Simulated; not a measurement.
Question: ZrRu (CsCl type, space group No. 221) is relaxed with PBEsol in a plane-wave PAW code. What lattice parameters of the conventional cell result?

Answer: a = 3.232 Å.

Space group Pm-3m (CsCl type). The workflow started from an entry of the Crystallography Open Database (COD). Whether it is the stable phase at ambient conditions was not checked. The cell was relaxed with PBEsol under the symmetry of its start; of distortions, only those at the zone centre were tested. The run is not spin-polarised.

Potentials: the later of the program's two PAW sets.
